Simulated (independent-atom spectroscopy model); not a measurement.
X-ray reflectivity of CuO / SiC / TiO₂ / La / MgO

Model calculation of the specular X-ray reflectivity by Parratt recursion with Névot-Croce roughness and Henke factors; no beam divergence or background; θ is the grazing angle of incidence, not 2θ. Photon energy 10000 eV; layers from the top.

```tsv
layer	density (g/cm³)	thickness (nm)	roughness of its top (nm)
CuO	5.76	31	0.4
SiC	2.76	31.6	0.19
TiO₂	3.79	14.8	0.71
La	5.66	5.91	0.35
MgO	3.58	substrate	0.14
```

```
θ (°)  log₁₀ R
 0.06    -0.02
 0.07    -0.02
 0.08    -0.03
 0.09    -0.03
  0.1    -0.03
 0.11    -0.04
 0.12    -0.04
 0.13    -0.05
 0.14    -0.05
 0.15    -0.06
 0.16    -0.06
 0.17    -0.07
 0.18    -0.07
 0.19    -0.08
  0.2    -0.09
 0.21    -0.10
 0.22    -0.12
 0.23    -0.14
 0.24    -0.16
 0.25    -0.20
 0.26    -0.28
 0.27    -0.41
 0.28    -0.64
 0.29    -0.91
  0.3    -0.84
 0.31    -0.95
 0.32    -0.98
 0.33    -0.98
 0.34    -1.38
 0.35    -1.90
 0.36    -1.40
 0.37    -1.42
 0.38    -1.62
 0.39    -1.43
  0.4    -1.38
 0.41    -1.65
 0.42    -2.08
 0.43    -2.04
 0.44    -2.16
 0.45    -2.33
 0.46    -1.89
 0.47    -1.71
 0.48    -1.86
 0.49    -2.15
  0.5    -2.11
 0.51    -2.04
 0.52    -2.33
 0.53    -3.15
 0.54    -2.65
 0.55    -2.29
```

The reflectivity stays below one half from 0.27° on. Away from its ends the grid shows 7 minima deeper than 0.02 in log₁₀ R, and log₁₀ R is -2.3 at 0.55°.
